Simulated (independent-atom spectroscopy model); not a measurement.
Electron backscattering and penetration of Mg₂BiAsO₆

Material: Mg₂BiAsO₆, density 5.207 g/cm³ (from a DFT-relaxed cell). Monte Carlo simulation with 6000 electron tracks, free-atom Dirac elastic cross sections and the Joy-Luo stopping power; no straggling, secondaries or channelling.

Beam tilt 30° from the normal.

```
beam (keV)  backscatter coefficient  mean exit energy / beam energy  depth holding 99 % of tracks (nm)  median deposition depth (nm)  radius holding 90 % of exits (nm)
         2                     0.33                            0.69                                 51                            15                                 25
         3                     0.33                            0.71                                 94                            27                                 47
         5                     0.35                            0.71                                200                            58                                110
```

Run: 0.31 s of CPU time on 1 thread of Intel(R) Xeon(R) Processor @ 2.60GHz (shared host), peak memory 0.87 GiB.
